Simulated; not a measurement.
CaGaGeH in space group P3m1 (No. 156; Ca on 1b, Ga on 1a, Ge on 1c, H on 1a) at seven volumes, the unnamed program at the LDA level (PAW), shape and atoms relaxed at each. One row is withheld.

```
V (Å³/atom)  P (GPa)  gap on the k-mesh (eV)
-----------  -------  ----------------------
14.790          6.36                    0.10
15.278          3.93                    0.13
15.765          1.82                    0.17
16.253          0.00                    0.22
16.740         -1.57                    0.27
17.228             ?                       ?
17.715         -4.10                    0.38
```

Q: Fit the shown pressures and predict the withheld one.

A: P = (3/2)B₀(x^(7/2) − x^(5/2))[1 + (3/4)(B′ − 4)(x − 1)] with x = (V₀/V)^(2/3). Least squares on the six rows gives V₀ = 16.254 Å³/atom, B₀ = 56.2 GPa, B′ = 3.85. At V = 17.228, x = 0.9619 and P = -2.92 GPa. The run itself gave -2.93 GPa.

Q: Do the same for the gap.

A: A parabola in y = ln(V/V₀) gives E_g = 0.22 + (1.6)y + (3)y² eV; at y = 0.0582 that is 0.32 eV. The run gave 0.32 eV.

The workflow started from a Materials Project entry (that database holds measured and hypothetical structures alike); the Crystallography Open Database files this formula in space group No. 156, but the cells were not matched. Whether it is the stable phase at ambient conditions was not checked. The LDA relaxation kept the symmetry of its start; of distortions, only those at the zone centre were tested. Spin–orbit coupling is left out wherever it is not named.

Potentials: the later of the program's two PAW sets.
